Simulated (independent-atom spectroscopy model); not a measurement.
## Electron backscattering and penetration of Ho₅Mg₂₄

Material: Ho₅Mg₂₄, density 3.336 g/cm³ (from a DFT-relaxed cell). Monte Carlo simulation with 6000 electron tracks, free-atom Dirac elastic cross sections and the Joy-Luo stopping power; no straggling, secondaries or channelling.

Input settings:

```yaml
task: "sem"
elements: ["Ho", "Mg"]
counts: [5, 24]
density: 3.336   # g/cm^3
beam_energy: [20, 30, 50]   # keV
tilt: 60   # deg
```

Beam tilt 60° from the normal.

```
beam (keV)  backscatter coefficient  mean exit energy / beam energy  depth holding 99 % of tracks (nm)  median deposition depth (nm)  radius holding 90 % of exits (nm)
        20                     0.52                            0.78                               2500                           650                               1500
        30                     0.54                            0.79                               4900                          1300                               3000
        50                     0.55                            0.80                              11000                          3000                               6700
```

Run: 2.0 s of CPU time on 1 thread of Intel(R) Xeon(R) Processor @ 2.60GHz (shared host), peak memory 0.87 GiB.
